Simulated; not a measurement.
With plane-wave PAW PBEsol, MoPd in the L1₀ or tetragonal B2 structure (P4/mmm) relaxes to a = 2.683 Å, c = 4.086 Å. Pd has 12 nearest neighbours from 2.68 Å (cuboctahedral); Mo has 12 nearest neighbours from 2.68 Å (cuboctahedral). Against the elements it lies at -0.012 eV/atom, with no fitted shifts.

Electronic character: metallic (no gap). Gap from PBEsol with spin–orbit coupling: none (metallic).

The bulk modulus is 258 GPa. The relaxed-ion elastic constants in GPa are C11 = 505, C12 = 88.8, C13 = 183, C33 = 398, C44 = 158, C66 = 42.3. The elastic constants imply a Debye temperature near 435 K. The highest mode at Γ lies at 212 cm⁻¹.

The start of the workflow was typed in or built on a structure type; neither database checked (COD, Materials Project) lists it. Whether it is the stable phase at ambient conditions was not checked. Symmetry was held in the PBEsol relaxation; of distortions, only those at the zone centre were tested. No spin polarisation was allowed. As this level gives no gap, shear constants depend on the k-mesh and smearing (Fermi–Dirac, 0.1 eV here). As this level gives no gap, phonon frequencies hold no LO–TO term and depend on the k-mesh and smearing (Fermi–Dirac, 0.1 eV here). Axis ratios of metals converge slowly with the k-mesh, so a and c are less sure than the volume. On the denser mesh and wider smearing of the elastic run this cell carries a stress of 0.3 GPa. The references are the lowest solids computed at this level, not always the standard phases. Scalar-relativistic: spin–orbit coupling is off unless named, which matters more the heavier the elements.

Potentials: the earlier of the program's two PAW sets. The files were generated under PBE; for other functionals the program regenerates the frozen cores, and for LDA and PBEsol the local potential too.
